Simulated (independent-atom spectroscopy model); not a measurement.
## NdBr₂Cl: X-ray fluorescence

Material: NdBr₂Cl, density 4.899 g/cm³ (from a DFT-relaxed cell). Calculated with the Sherman equation for a thick sample under monochromatic light: primary fluorescence only, ideal detector. Only a fixed set of main lines is modelled (Kα, Kβ; from Sc Lℓ, Lη, Lα, Lβ1-4,6,15, Lγ1-3; from Gd Mα and Mβ, which are rough), and Siegbahn partners within 80 eV are merged at their weighted mean. Lines under 1 keV or 0.3 % are left out.

Conditions: 22.163 keV photons, incidence 45°, take-off 45° from the surface.

```
energy (keV)  assignment  relative intensity  depth (μm)
       5.228    Nd Lα1,2                 2.0         4.5
       5.722      Nd Lβ1                 1.5         5.6
       5.723      Nd Lβ4                0.33         5.6
       5.829      Nd Lβ3                0.52         5.9
       6.090   Nd Lβ2,15                0.46         6.5
      11.908    Br Kα1,2               100.0          13
      13.290    Br Kβ1,3                18.6          16
      13.469      Br Kβ2                 1.4          16
```

The depth is the 1/e sampling depth of each line in this geometry.

No peak is listed for Cl: its lines are not excited, lie outside the range or fall under the cut.
